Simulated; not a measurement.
The relaxed structure here is a generated cell of Be: the first start was made by placing the elements on the sites of a structure type, and the end was not matched to a known phase here, so it may be hypothetical. Known forms of Be include space group No. 194.

One starting cell of Be (a generated cell, Be built in the AFLOW prototype A_hP6_194_h (as in C)) was relaxed twice with the program (plane waves, PAW, scalar-relativistic): with r2SCAN at 500 eV and with PBE at 420 eV. The r2SCAN result:

```yaml
crystal:
  lattice:
    - [4.29724, 0.00000, 0.00000]
    - [-2.14862, 3.72152, 0.00000]
    - [0.00000, 0.00000, 2.00741]
  atoms:
    - { symbol: Be, position: [0.50000, 0.00000, 0.50000] }
    - { symbol: Be, position: [0.50000, 0.50000, 0.50000] }
    - { symbol: Be, position: [0.00000, 0.50000, 0.50000] }
```

```json
[
 {"quantity": "space group", "r2SCAN": "P6/mmm", "PBE": "P6/mmm"},
 {"quantity": "volume (Å³/atom)", "r2SCAN": "10.70", "PBE": "?"},
 {"quantity": "a (Å)", "r2SCAN": "4.297", "PBE": "?"},
 {"quantity": "c (Å)", "r2SCAN": "2.007", "PBE": "?"},
 {"quantity": "gap (eV, no spin-orbit coupling)", "r2SCAN": "0.00", "PBE": "?"}
]
```

### Question
What does PBE give for the same quantities?

### Answer

- volume (Å³/atom), PBE: 10.67
- a (Å), PBE: 4.288
- c (Å), PBE: 2.009
- gap (eV, no spin-orbit coupling), PBE: 0.00

Both levels end in the same structure; PBE's volume is within 0.5 % of r2SCAN's. Neither column is exact.

No spin polarisation in the result.

The run could not lower the symmetry of its start; a shaken copy of this end point relaxes with r2SCAN to P6₃/mmc (No. 194), 0.94 eV/atom lower.

The program is a quantum-chemistry and plane-wave code.
